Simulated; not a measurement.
BeS:
```xyz
4
Lattice="3.4115 0.0000 0.0000 -1.7058 2.9545 0.0000 0.0000 0.0000 5.6245" Properties=species:S:1:pos:R:3 pbc="T T T"
Be     0.0000     1.9696     5.6214
S      1.7058     0.9848     0.7061
Be     1.7058     0.9848     2.8092
S      0.0000     1.9696     3.5183
```

Tensor components refer to the Cartesian frame of this cell.

Task: Give the high-frequency dielectric tensor and the Born effective charge tensors of the independent atoms from DFPT, DFT-PBEsol with PAW potentials.

Result: 
ε∞:
```
5.36  0.00  0.00
0.00  5.36  0.00
0.00  0.00  5.48
```
Z* of atom 1 (Be), rows: field, columns: displacement, in e:
```
1.52  0.00  0.00
0.00  1.52  0.00
0.00  0.00  1.62
```
Z* of atom 2 (S), rows: field, columns: displacement, in e:
```
-1.52   0.00   0.00
 0.00  -1.52   0.00
 0.00   0.00  -1.62
```

Space group P6_3mc (wurtzite). The start of the workflow was typed in or built on a structure type; neither database checked (COD, Materials Project) lists it. COD files the formula under space group No. 216. Whether it is the stable phase at ambient conditions was not checked. The cell was relaxed with PBEsol under the symmetry of its start; whether a distortion lowers the energy is not shown.

Potentials: the earlier of the program's two PAW sets. The files were generated under PBE; for other functionals the program regenerates the frozen cores, and for LDA and PBEsol the local potential too.
